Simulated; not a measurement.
AlCo:
```xyz
2
Lattice="0.0000 2.3659 2.3659 2.3659 0.0000 2.3659 2.3659 2.3659 0.0000" Properties=species:S:1:pos:R:3 pbc="T T T"
Co     0.0000     0.0000     0.0000
Al     2.3659     2.3659     2.3659
```

Relaxed with PBEsol. Special points in fractions of this cell's reciprocal vectors: Γ (0.000, 0.000, 0.000); X (0.500, 0.000, 0.500); U (0.625, 0.250, 0.625); K (0.375, 0.375, 0.750); L (0.500, 0.500, 0.500); W (0.500, 0.250, 0.750).

Q: List the band energies nearest the Fermi level at these points for plane-wave PAW PBEsol.

A: In eV from the Fermi level; about four levels below and three above (degenerate sets whole), none deeper than 8.9 eV; points with the same levels are listed once.

```json
[
 {"k": "Γ", "below": "-1.50 -1.50 -1.50 -1.34 -1.34", "above": "7.52 7.52 7.52"},
 {"k": "X", "below": "-2.60 -0.93 -0.35 -0.35", "above": "0.70 2.12 2.12"},
 {"k": "U", "below": "-3.22 -1.44 -0.49 -0.30", "above": "0.25 1.08 3.56"},
 {"k": "L", "below": "-2.01 -2.01 -0.56 -0.56", "above": "0.19 7.29 7.29"},
 {"k": "W", "below": "-3.05 -3.05 -2.06 -0.35", "above": "0.15 0.54 0.54"}
]
```

Space group Fm-3m (rock salt). The start of the workflow was typed in or built on a structure type; neither database checked (COD, Materials Project) lists it. Its standing as an ambient phase is unchecked. The PBEsol relaxation kept the symmetry of its start. At this level the phase is mechanically unstable. The workflow began spin-polarised and lost its moments. Its formation energy is positive at this level, so the cell may be metastable or incomplete.

Potentials: the earlier of the program's two PAW sets. The files were generated under PBE; for other functionals the program regenerates the frozen cores, and for LDA and PBEsol the local potential too.
